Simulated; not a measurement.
Si₂W in space group Fddd (No. 70; Si on 16f, W on 8a) under volume change, DFT-PBEsol with PAW potentials, shape and atoms relaxed at each volume.

| V (Å³/atom) | E − E(relaxed) (meV/atom) | P (GPa) |
|---|---|---|
| 12.128 | 92.3 | 26.82 |
| 12.528 | 38.7 | 16.41 |
| 12.928 | 9.2 | 7.55 |
| 13.327 | 0.0 | -0.01 |
| 13.727 | 8.2 | -6.42 |
| 14.127 | 31.2 | -11.81 |
| 14.527 | 66.5 | -16.32 |

Question: What does a third-order Birch–Murnaghan fit give for V₀, B₀ and B′?

Answer: V₀ = 13.33 Å³/atom, B₀ = 230 GPa, B′ = 4.5.

The cell is a constructed one: a structure type filled with these elements; neither database checked (COD, Materials Project) lists it. It is not the phase usual at ambient conditions (space group No. 139). Symmetry was held in the PBEsol relaxation; whether a distortion lowers the energy is not shown. The run is not spin-polarised. Spin–orbit coupling is left out wherever it is not named.

Potentials: the earlier of the program's two PAW sets. The files were generated under PBE; for other functionals the program regenerates the frozen cores, and for LDA and PBEsol the local potential too.
